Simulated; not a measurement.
Each is relaxed and computed with r²SCAN in a plane-wave PAW code. Which is the only metal?
A. LiC6, P6/mmm (Li on 1a, C on 6k)
B. SiGeC2, P-4m2 (Si on 1a, C on 2g, Ge on 1c)
C. B4C, Cm (Pearson symbol mS30)
D. SiC, 4H polytype

A, LiC6, P6/mmm (Li on 1a, C on 6k). LiC6: metal; SiC: gap 2.60 eV (indirect); B4C: gap 3.22 eV (indirect); SiGeC2: gap 1.80 eV (indirect). Typed or built starts, not in the databases checked: SiGeC2, P-4m2 (Si on 1a, C on 2g, Ge on 1c). Standing as an ambient phase not checked: LiC6, P6/mmm (Li on 1a, C on 6k); B4C, Cm (Pearson symbol mS30). All cells were relaxed under the symmetry of their starts (and spin orders); stability against distortions was not tested throughout. Scalar-relativistic: spin–orbit coupling is off unless named, which matters more the heavier the elements.

Potentials: the earlier of the program's two PAW sets. The files were generated under PBE; for other functionals the program regenerates the frozen cores, and for LDA and PBEsol the local potential too.
